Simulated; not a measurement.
The relaxed structure here is a generated cell of Ta2Ge: the first start was made by placing the elements on the sites of a structure type, and the end was not matched to a known phase here, so it may be hypothetical.

A relaxed structure of Ta2Ge. All values below come from r2SCAN (plane waves to 500 eV, PAW, scalar-relativistic).

```xyz
12
Lattice="5.4575 0.0000 0.0000 0.0000 4.4199 0.0000 0.0000 0.0000 8.3573" Properties=species:S:1:pos:R:3 pbc="T T T"
Ta     3.4033     1.1050     6.5810
Ta     0.6746     1.1050     5.9550
Ta     2.0542     3.3149     1.7764
Ta     4.7829     3.3149     2.4023
Ta     0.7848     1.1050     0.4300
Ta     3.5136     1.1050     3.7487
Ta     4.6727     3.3149     7.9273
Ta     1.9439     3.3149     4.6087
Ge     3.5854     1.1050     1.0159
Ge     0.8567     1.1050     3.1628
Ge     1.8721     3.3149     7.3415
Ge     4.6008     3.3149     5.1945
```

Task: Find the space group and the Wyckoff positions (tolerance 0.01 Å).

Result: Space group Pnma (No. 62); a = 5.4575 Å, b = 4.4199 Å, c = 8.3573 Å, α = β = γ = 90.00°

| atom | site | symmetry | x | y | z |
|---|---|---|---|---|---|
| Ta | 4c | .m. | 0.1236 | 0.2500 | 0.7126 |
| Ta | 4c | .m. | 0.1438 | 0.2500 | 0.0515 |
| Ge | 4c | .m. | 0.1570 | 0.2500 | 0.3784 |

This is the AFLOW prototype A2B_oP12_62_2c_c (C37, as in Co2Si).

Task: Give the shortest distances between elements (the closest pairs, up to four, under 3.6 Å).

Result: Ge–Ta 2.72 Å; Ta–Ta 2.80 Å; Ge–Ge 3.46 Å.

* **Volume per atom**: 16.80 Å³
* **Band gap**: no gap (metallic)
* **Density of states at the Fermi level**: about 0.50 states/eV/atom (0.05 eV Fermi–Dirac broadening, 7×9×5 k-mesh)

No spin polarisation in the result.

The run could not lose the symmetry of its start, so the end can be a saddle point.
